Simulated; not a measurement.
KNbO$_{3}$ in space group Amm2 (No. 38; K on 2b, Nb on 2a, O on 4d, O on 2b), PBE (plane waves, PAW). The conduction-band minimum lies at Γ, with 1 equivalent valley. Second derivatives d²E/dk² of the lowest band at one valley (eV·Å²), along Cartesian directions:

| direction | d²E/dk² |
|---|---|
| [100] | 20.95 |
| [010] | 8.277 |
| [001] | 10.97 |
| [110] | 14.61 |
| [101] | 15.96 |
| [011] | 9.611 |

**Question.** Find the principal effective masses, the density-of-states mass and the conductivity mass.

**Answer.** Off-diagonal terms follow from H_xy = H[110] − (H_xx + H_yy)/2, and m*/mₑ = 7.620 eV·Å² over each eigenvalue: 0.36, 0.69, 0.92. One valley's DOS mass (m₁m₂m₃)^(1/3) = 0.61, conductivity mass 3/(Σ 1/mᵢ) = 0.57 mₑ.

**Question.** What effective density of states Nc follows at 300 K for parabolic valleys?

**Answer.** Nc = 2.509e19 × 1 × (0.61)^(3/2) ≈ 1.2e19 cm⁻³.

The first step of the workflow began from a Materials Project structure, measured or hypothetical; the Crystallography Open Database files this formula in space group No. 38, but the cells were not matched. Its standing as an ambient phase is unchecked. The PBE relaxation kept the symmetry of its start; whether a distortion lowers the energy is not shown. The run is not spin-polarised. Scalar-relativistic: spin–orbit coupling is off unless named, which matters more the heavier the elements.

Potentials: the later of the program's two PAW sets.

Edges and masses are those of Kohn–Sham bands, whose gap is no quasiparticle gap.
